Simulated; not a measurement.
FeBiO$_{3}$:
```
CELL_PARAMETERS angstrom
      0.00000    -5.29304     0.00000
     -5.28395     0.00000     0.00000
      2.40355     2.64652    -4.69449
ATOMIC_POSITIONS crystal
  Bi 0.52063 0.94562 0.49214
  Fe 0.79815 0.77498 0.06466
  O  0.63836 0.60816 0.67008
  O  0.59070 0.08645 0.17951
  O  0.09575 0.09229 0.19860
  Bi 0.97151 0.44562 0.49214
  Fe 0.26651 0.27498 0.06466
  O  0.03172 0.10816 0.67008
  O  0.10286 0.59229 0.19860
  O  0.58882 0.58645 0.17951
```
The run is spin-polarised; directions of the spins, atom by atom: 0 ↑ 0 0 0 0 ↓ 0 0 0.

Relaxed with PBEsol. Special points in fractions of this cell's reciprocal vectors: Γ (0.000, 0.000, 0.000); X (0.500, 0.000, 0.000); Y (0.000, 0.500, 0.000); Z (0.000, 0.000, 0.500); R2 (-0.500, -0.500, 0.500); T2 (0.000, -0.500, 0.500); U2 (-0.500, 0.000, 0.500); V2 (0.500, -0.500, 0.000).

List the band energies nearest the valence-band maximum at these points for PBEsol in a plane-wave PAW code.

In eV from the valence-band maximum; about four levels below and three above (degenerate sets whole), none deeper than 8.9 eV; points with the same levels are listed once.

```json
[
 {"k": "Γ ↑", "below": "-1.63 -1.49 -0.35 -0.01", "above": "0.92 1.21 1.26"},
 {"k": "X ↑", "below": "-1.58 -1.19 -0.70 -0.39", "above": "0.85 1.32 1.64"},
 {"k": "Y ↑", "below": "-1.62 -1.27 -0.48 -0.39", "above": "0.83 1.08 1.66"},
 {"k": "Z ↑", "below": "-1.48 -1.39 -1.20 0.00", "above": "0.64 0.99 1.29"},
 {"k": "R2 ↑", "below": "-1.16 -1.00 -0.91 -0.27", "above": "1.07 1.29 1.38"},
 {"k": "T2 ↑", "below": "-1.50 -1.17 -0.78 -0.43", "above": "0.83 1.30 1.72"},
 {"k": "U2 ↑", "below": "-1.57 -1.10 -0.54 -0.42", "above": "0.80 1.11 1.65"},
 {"k": "V2 ↑", "below": "-1.33 -0.95 -0.80 -0.19", "above": "1.06 1.35 1.37"}
]
```

Space group Cc. The start of the workflow was typed in or built on a structure type; neither database checked (COD, Materials Project) lists it. It is not the phase usual at ambient conditions (space group No. 161). Symmetry was held in the PBEsol relaxation, as lowered by the spin order; its stability against distortions is not shown here. Magnetic state: antiferromagnetic, chosen from 3 collinear starts compared on coarse meshes (ties went to the first, and starts can fall back to one state), not a proven ground state. No Hubbard U is applied. Point labels and valley counts follow the cell and symmetry of the run, lower than the named group. Spin–orbit coupling is left out wherever it is not named.

Potentials: the earlier of the program's two PAW sets. The files were generated under PBE; for other functionals the program regenerates the frozen cores, and for LDA and PBEsol the local potential too.
